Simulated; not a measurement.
# MoS2, one structure, two calculations

Cell: an entry of the Crystallography Open Database (COD), ions relaxed with PBE at fixed cell.

```cif
data_MoS2
_symmetry_space_group_name_H-M 'P6_3/mmc'
_symmetry_Int_Tables_number 194
_cell_length_a 3.1690
_cell_length_b 3.1690
_cell_length_c 12.3240
_cell_angle_alpha 90.000
_cell_angle_beta 90.000
_cell_angle_gamma 120.000
loop_
_atom_site_label
_atom_site_type_symbol
_atom_site_symmetry_multiplicity
_atom_site_Wyckoff_symbol
_atom_site_fract_x
_atom_site_fract_y
_atom_site_fract_z
Mo Mo 2 c 0.3333 0.6667 0.2500
S S 4 f 0.3333 0.6667 0.6233
```

One atom of each set is listed.

First run. Method: Kohn–Sham DFT, PBE, plane waves and PAW, scalar-relativistic, collinear spin, 420 eV cutoff, Γ-centred 11×11×3 k-points, Fermi–Dirac smearing 0.02 eV. Start moments as typed (μB): 2 on each Mo, none on the rest.

```csv
site,V_zz (10²¹ V/m²),η
Mo,-7.62,0.00
S,-5.30,0.00
```

Second run. The same atoms and settings, except that the functional is r2SCAN and the cutoff is 500 eV.

(1) Given the first result, estimate the second.

## Answers

(1) 

```
site   V_zz     η  change of V_zz
  Mo  -7.71  0.00           -0.09
   S  -5.38  0.00           -0.08
```

The largest change of V_zz is on Mo, from -7.62 to -7.71. In per cent, |V_zz| changes by +1 on Mo, +2 on S (all sites that start above 0.5).

Without spin–orbit coupling (the program notes it for Mo) the gradients can shift by some per cent, and by up to a factor of two, as the program warns. The start moments die out, and the run ends without spin.
For the second run: The program didn't check the stability of this electronic state in full, so a lower one may lie near.

Of two timed runs behind this (inputs of 6 atoms), the shorter needed 7 s of wall time and the longer 9.4 s, on 4 threads of Intel Xeon 6975P-C (Granite Rapids). Launch command: `dft run input.yaml --threads 4 --pin off --max-ram 8192MiB --backend cpu --events-out ev --progress --plain --runs-dir out`. The hosts were shared with other jobs. The program was a development build.
